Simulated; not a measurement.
# GaMo2N: computed property card

GaMo2N:
```yaml
crystal:
  lattice:
    - [2.84585, 0.00000, 0.00000]
    - [-1.42293, 2.46458, 0.00000]
    - [0.00000, 0.00000, 14.24743]
  atoms:
    - { symbol: Ga, position: [0.33333, 0.66667, 0.75000] }
    - { symbol: Ga, position: [0.66667, 0.33333, 0.25000] }
    - { symbol: Mo, position: [0.33333, 0.66667, 0.09561] }
    - { symbol: Mo, position: [0.66667, 0.33333, 0.59561] }
    - { symbol: Mo, position: [0.66667, 0.33333, 0.90439] }
    - { symbol: Mo, position: [0.33333, 0.66667, 0.40439] }
    - { symbol: N, position: [0.00000, 0.00000, 0.00000] }
    - { symbol: N, position: [0.00000, 0.00000, 0.50000] }
```

Space group P6_3/mmc (No. 194); conventional cell a = 2.8459 Å, b = 2.8459 Å, c = 14.2474 Å, α = 90.00°, β = 90.00°, γ = 120.00°.

Method: DFT-PBEsol with PAW potentials. The cell and atoms are relaxed at this level. Other levels are named where they apply.

**Cell and energy**

| Quantity | Value |
|---|---|
| Volume per atom | 12.49 Å³ |
| Density | 9.16 g/cm³ |
| Formation energy from the elements (no fitted shifts) | -0.26 eV/atom |

**Electronic structure**

| Item | Value |
|---|---|
| Electronic character | metallic (no gap) |
| Density of states at the Fermi level | 0.84 states/eV per atom (mean over ±0.08 eV) |

**Magnetism**

| Property | Value |
|---|---|
| Magnetic order | non-magnetic (starting moments vanished) |

**Mechanics**

| Item | Value |
|---|---|
| Elastic constants (relaxed ions, GPa) | C11 = 262, C12 = 225, C13 = 200, C33 = 393, C44 = 103 |
| Mechanical stability | stable (all eigenvalues of C positive) |
| Hill bulk and shear moduli | 238 and 49.6 GPa |
| Young's modulus | 139 GPa |
| Poisson's ratio | 0.40 |
| Debye temperature from the elastic constants | 338 K |

The start of the workflow was typed in or built on a structure type; neither database checked (COD, Materials Project) lists it. Whether it is the stable phase at ambient conditions was not checked. The cell was relaxed with PBEsol under the symmetry of its start; its stability against distortions is not shown here. The workflow began spin-polarised and lost its moments. As this level gives no gap, shear constants depend on the k-mesh and smearing (Fermi–Dirac, 0.1 eV here). The references are the lowest solids computed at this level, not always the standard phases (solids in place of the gases). Scalar-relativistic: spin–orbit coupling is off unless named, which matters more the heavier the elements.

Potentials: the earlier of the program's two PAW sets. The files were generated under PBE; for other functionals the program regenerates the frozen cores, and for LDA and PBEsol the local potential too.
